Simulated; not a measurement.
## InAsS3: competing structures

The calculation used DFT PBE, scalar-relativistic, plane waves, PAW. Settings: cutoff 420 eV, Γ-centred meshes spaced at most about 0.3 Å⁻¹, and about 0.25 Å⁻¹ or finer for metals (2π included), Gaussian smearing. No spin polarisation.

The zero of energy is the elements' standard structures at the same level; no fitted shifts are applied.

All energies are static (0 K, no zero-point motion). Larger cells and other orderings weren't all tried, so the list isn't exhaustive. Weakly bound directions are ill-defined at this level, which has no dispersion term (R3m, P4mm, I4mm), and this can change margins and order among such cells. Kohn–Sham gaps at this level usually fall short of measured ones. The zero gap of P4mm, I4mm, Pm-3m may come from the functional, which often closes small gaps. The reference forms of As and S are held partly by dispersion forces, which this level lacks.

Invented guesses were relaxed alike, and ends that match in structure were merged. ΔE counts from the first row. Coordination counts S atoms around As and In (those within 1.25 times the shortest such distance or 1.15 times the sum of covalent radii; a plus sign parts nearer from farther groups; the shortest distance is added where it is long for a bond). The ends were matched against large subsets of the Crystallography Open Database and the Materials Project, so a missing match doesn't prove that a structure is unreported.

| # | reached from | type and space group | atoms | Å³/atom | coordination | ΔE (meV/atom) | gap on mesh (eV) | in databases |
| --- | --- | --- | --- | --- | --- | --- | --- | --- |
| 1 | KIO3 type (R3m) | R3m (No. 160) | 5 | 33.3 | In 3, As 3 | 0 | 0.16 | no match |
| 2 | TlZnF3 type (P4mm) | P4mm (No. 99) | 5 | 25.5 | In 1+4, As 4 | 20 | 0.00 | no match |
| 3 | NdCoSi3 type (I4mm) | I4mm (No. 107) | 5 | 30.0 | In 4, As 1+4 | 62 | 0.00 | no match |
| 4 | CaNiH3 type (Pm-3m) | cubic perovskite, Pm-3m (No. 221) | 5 | 22.2 | In 12 from 3.4 Å, As 6 | 244 | 0.00 | no match |

The lowest: Space group R3m (No. 160), trigonal, a = 7.191 Å, c = 11.156 Å. In is surrounded by 3 S at 2.47 Å; around As lie 3 S at 2.28 Å; around S lie 1 As at 2.28 Å and 1 In at 2.47 Å. Its energy over the elements is −0.023 eV/atom. The formation energy is too near zero to say whether this cell lies below the elements. An observed structure of this formula, if there is one, may be missing.

```
In As S
1.0
     3.59566    2.07596    3.71876
    -3.59566    2.07596    3.71876
     0.00000   -4.15191    3.71876
In As S
1 1 3
Direct
  0.85800 0.85800 0.85800
  0.54585 0.54585 0.54585
  0.58660 0.58660 0.12807
  0.12807 0.58660 0.58660
  0.58660 0.12807 0.58660
```

The second: Space group P4mm (No. 99), tetragonal, a = 4.543 Å, c = 6.185 Å. Around In lie 1 S at 2.37 Å and 4 S at 2.62 Å; As has 4 S at 2.54 Å; around S on a site of symmetry 2mm lie 2 As at 2.54 Å and 2 In at 2.62 Å; S on a site of symmetry 4mm is surrounded by 1 In at 2.37 Å. Counting S atoms around As and In, the first has In 3, As 3 and the second has In 1+4, As 4. Cells relaxed within their symmetry can be saddle points. Some structure types and database cells were kept out of the candidates from the start, so a known form may be missing.
